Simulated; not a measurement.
# Energy ranking of SnSe3 structures

Computed with an electronic-structure code, DFT PBE, scalar-relativistic, plane waves, PAW. All cells share a 420 eV cutoff and Γ-centred k meshes spaced at most about 0.3 Å⁻¹ (about 0.25 or finer for metals, 2π included). No spin polarisation.

The zero of energy is the elements' standard structures at the same level; no fitted shifts are applied. The references include grey tin.

Temperature and zero-point effects are left out. Only the structures computed here compete, so a lower one can exist. The k mesh leaves some 4 meV/atom of noise in the energy of each metallic cell. Weakly bound directions are ill-defined at this level, which has no dispersion term (I4/mmm), and this can change margins and order among such cells. The reference form of Se is held partly by dispersion forces, which this level lacks.

Invented guesses were relaxed alike, and ends that match in structure were merged. ΔE counts from the first row. Coordination counts Se atoms around Sn (those within 1.25 times the shortest such distance or 1.15 times the sum of covalent radii, 1.27 where that leaves under three; a plus sign parts nearer from farther groups; the shortest distance is added where it exceeds 1.18 times the sum of covalent radii). The ends were matched against large subsets of the Crystallography Open Database and the Materials Project, so a missing match doesn't prove that a structure is unreported.

| # | reached from | type and space group | atoms | Å³/atom | coordination | ΔE (meV/atom) | gap on mesh (eV) | in databases |
| --- | --- | --- | --- | --- | --- | --- | --- | --- |
| 1 | PmTm3 type (I4/mmm) | I4/mmm (No. 139) | 4 | 27.1 | Sn 4 | 0 | 0.00 | no match |
| 2 | GaF3 type (R-3c) | R-3c (No. 167) | 8 | 27.1 | Sn 6 | 2 | 0.00 | no match |
| 3 | Fe3Pt type (P4/mmm) | P4/mmm (No. 123) | 4 | 22.7 | Sn 8+4 from 3.1 Å | 148 | 0.00 | no match |
| 4 | Sr3Eu type (Fm-3m) | BiF3 (D0_3), Fm-3m (No. 225) | 4 | 22.4 | Sn 8+6 from 3.1 Å | 190 | 0.00 | no match |
| 5 | Ni3Sn (D0_19) type (P6_3/mmc) | P6_3/mmc (No. 194) | 8 | 23.8 | Sn 6+6 from 3.1 Å | 210 | 0.00 | no match |
| 6 | random cell | P6/mmm (No. 191) | 4 | 24.4 | Sn 2 | 226 | 0.00 | no match |
| 7 | NbIr3 type (Pm-3m) | Pm-3m (No. 221) | 4 | 23.2 | Sn 12 from 3.2 Å | 284 | 0.00 | no match |
| 8 | anti-Li3N type (P6/mmm) | anti-Li3N, P6/mmm (No. 191) | 4 | 30.1 | Sn 2+6 | 317 | 0.00 | no match |

The first two are tied within the noise. The first: Space group I4/mmm (No. 139), tetragonal, a = 3.913 Å, c = 14.159 Å. Sn has 4 Se at 2.77 Å; around Se on a site of symmetry 4/mmm lie 4 Sn at 2.77 Å; Se on a site of symmetry -4m2 has 4 Se at 2.77 Å. Its energy over the elements is +0.06 eV/atom. A positive value: parting into the elements would lower its energy. An observed structure of this formula, if there is one, may be missing.

```
Sn Se
1.0
    -1.95643    1.95643    7.07969
     1.95643   -1.95643    7.07969
     1.95643    1.95643   -7.07969
Sn Se
1 3
Direct
  0.00000 0.00000 0.00000
  0.50000 0.50000 0.00000
  0.25000 0.75000 0.50000
  0.75000 0.25000 0.50000
```

The second: Space group R-3c (No. 167), trigonal, a = 5.955 Å, c = 21.204 Å. Sn is surrounded by 6 Se at 2.84 Å; Se has 2 Se at 2.72 Å and 2 Sn at 2.84 Å. Counting Se atoms around Sn, the first has Sn 4 and the second has Sn 6. Cells relaxed within their symmetry can be saddle points.

Space group R-3c:H (No. 167). a = 5.955 Å, b = 5.955 Å, c = 21.204 Å, α = 90.00°, β = 90.00°, γ = 120.00°
```tsv
atom	site	symmetry	x	y	z
Sn	6b	-3.	0.6667	0.3333	0.3333
Se	18e	.2	0.3333	0.9303	0.4167
```
